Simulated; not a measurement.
## A decomposition energy, worked out: HgBr4

Method: DFT PBE, scalar-relativistic, plane waves, PAW. Settings: cutoff 420 eV, Γ-centred meshes spaced at most about 0.3 Å⁻¹, and about 0.25 Å⁻¹ or finer for metals (2π included), Gaussian smearing. No spin polarisation.

The zero of energy is the elements' standard structures at the same level; no fitted shifts are applied. The references include crystalline Br and crystalline Hg.

Temperature and zero-point effects are left out. Weakly bound directions are ill-defined at this level, which has no dispersion term (HgBr2 Cmc2_1). Spin–orbit coupling, which can matter for Hg, is left out. The reference form of Br is held partly by dispersion forces, which this level lacks.

A trial structure of HgBr4 (reached from: random cell; relaxed: space group Pm-3m (No. 221), a = 5.528 Å) has a formation energy of 0.222 eV/atom. At its composition the lowest mixture among the elements and 2 reference phases computed alike (others may be missing) consists of these:

```
         phase   source  ΔE_f (eV/atom)
   Br2 (solid)  element           0.000
HgBr2 (Cmc2_1)      COD          -0.488
```

Problem. Write the balanced decomposition and find its energy per atom, per formula unit and per mole of formula units.

Solution. Balancing Hg and Br gives HgBr4 → Br2 + HgBr2. The left side holds 5 atoms, and the products take 2/5 (Br2) and 3/5 (HgBr2) of them. The mixture therefore lies at 2/5 × (0.000) + 3/5 × (-0.488) = -0.293 eV/atom. The reaction energy is -0.293 − (0.222) = -0.515 eV/atom. Times 5 atoms that is -2.575 eV per HgBr4, and times 96.485 it is -248 kJ per mole of HgBr4. Decomposition is downhill, so the trial structure is unstable against this mixture.
